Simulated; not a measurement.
The relaxed structure here is a generated cell of TiAl: the first start was made by placing the elements on the sites of a structure type, and the end was not matched to a known phase here, so it may be hypothetical. Known forms of TiAl include space group No. 123.

A relaxed structure of TiAl. Space group P2₁/c (No. 14). Computed with PBE (plane waves to 420 eV, PAW, scalar-relativistic).

```cif
data_Al8Ti8
_chemical_formula_sum 'Ti8 Al8'
_space_group_name_H-M_alt 'P21/c'
_space_group_IT_number 14
_space_group_name_Hall '-P 2ybc'
_cell_length_a 6.69977
_cell_length_b 5.23514
_cell_length_c 10.25126
_cell_angle_alpha 90.000
_cell_angle_beta 130.104
_cell_angle_gamma 90.000
loop_
_space_group_symop_operation_xyz
  'x, y, z'
  '-x, -y, -z'
  '-x, y+1/2, -z+1/2'
  'x, -y+1/2, z+1/2'
loop_
_atom_site_label
_atom_site_type_symbol
_atom_site_symmetry_multiplicity
_atom_site_Wyckoff_symbol
_atom_site_fract_x
_atom_site_fract_y
_atom_site_fract_z
_atom_site_occupancy
Ti1 Ti 4 e 0.14226 0.84372 0.33473 1
Ti2 Ti 4 e 0.23577 0.11381 0.06872 1
Al1 Al 4 e 0.37902 0.31548 0.37970 1
Al2 Al 4 e 0.21585 0.62251 0.13033 1
```

- Volume per atom = 17.19 Å³
- Band gap = zero (metallic)
- Density of states at the Fermi level = about 0.66 states/eV/atom (0.05 eV Fermi–Dirac broadening, 9×9×6 k-mesh)
- Shortest distances = Al–Al 2.59 Å; Al–Ti 2.67 Å; Ti–Ti 2.77 Å
- k-mesh = 9×9×6

Band energies at high-symmetry points (eV from the Fermi level; labels of this space group; no spin-orbit coupling), from −5 eV up to 1.5 eV:

```csv
point,energies
Γ,-4.67 -4.58 -4.34 -4.15 -2.51 -2.49 -2.20 -2.04 -2.04 -1.99 -1.77 -1.41 -1.37 -1.06 -0.96 -0.94 -0.94 -0.85 -0.73 -0.70 -0.66 -0.53 -0.28 -0.08 0.23 0.34 0.48 0.52 0.76 1.06 1.06 1.10 1.15
Z,-4.26 -4.26 -3.15 -3.15 -3.01 -3.01 -1.98 -1.98 -1.89 -1.89 -1.34 -1.34 -0.92 -0.92 -0.60 -0.60 -0.38 -0.38 -0.11 -0.11 0.00 0.00 0.21 0.21 0.33 0.33 0.82 0.82 1.02 1.02 1.09 1.09
D,-4.27 -4.27 -3.83 -3.83 -3.12 -3.12 -2.88 -2.88 -2.43 -2.43 -2.28 -2.28 -1.34 -1.34 -1.07 -1.07 -0.60 -0.60 -0.43 -0.43 -0.29 -0.29 0.04 0.04 0.38 0.38 0.67 0.67 0.79 0.79 0.80 0.80 1.04 1.04 1.30 1.30
B,-4.58 -4.58 -3.65 -3.65 -2.63 -2.63 -2.59 -2.59 -2.05 -2.05 -1.59 -1.59 -1.50 -1.50 -1.13 -1.13 -0.88 -0.88 -0.64 -0.64 -0.30 -0.30 -0.13 -0.13 0.28 0.28 0.36 0.36 0.55 0.55 1.14 1.14 1.38 1.38
A,-3.68 -3.68 -2.54 -2.54 -1.73 -1.73 -1.69 -1.69 -1.41 -1.41 -1.29 -1.29 -1.03 -1.03 -0.94 -0.94 -0.83 -0.83 -0.66 -0.66 -0.58 -0.58 0.31 0.31 0.50 0.50 1.02 1.02 1.15 1.15 1.19 1.19
E,-4.84 -4.84 -3.12 -3.12 -3.08 -3.08 -1.73 -1.73 -1.23 -1.23 -0.98 -0.98 -0.79 -0.79 -0.60 -0.60 -0.54 -0.54 -0.44 -0.44 -0.28 -0.28 -0.05 -0.05 0.40 0.40 0.88 0.88 1.28 1.28 1.33 1.33
C2,-4.57 -4.57 -2.84 -2.84 -2.51 -2.51 -1.97 -1.97 -1.41 -1.41 -1.24 -1.24 -1.11 -1.11 -0.72 -0.72 -0.54 -0.54 -0.26 -0.26 -0.13 -0.13 0.11 0.11 0.38 0.38 0.72 0.72 0.96 0.96 1.31 1.31
Y2,-4.15 -4.02 -3.51 -3.45 -2.64 -2.59 -2.55 -2.38 -2.01 -1.85 -1.78 -1.73 -1.32 -1.23 -1.19 -0.88 -0.86 -0.85 -0.81 -0.78 -0.28 -0.27 -0.27 -0.13 -0.03 0.13 0.15 0.31 0.64 1.00 1.08 1.11 1.34 1.44
```

No spin polarisation in the result.

The run could not lose the symmetry of its start, so the end can be a saddle point.

It was reached from a disturbed copy of a Pnma (No. 62) cell, against which it lies -0.02 eV/atom.
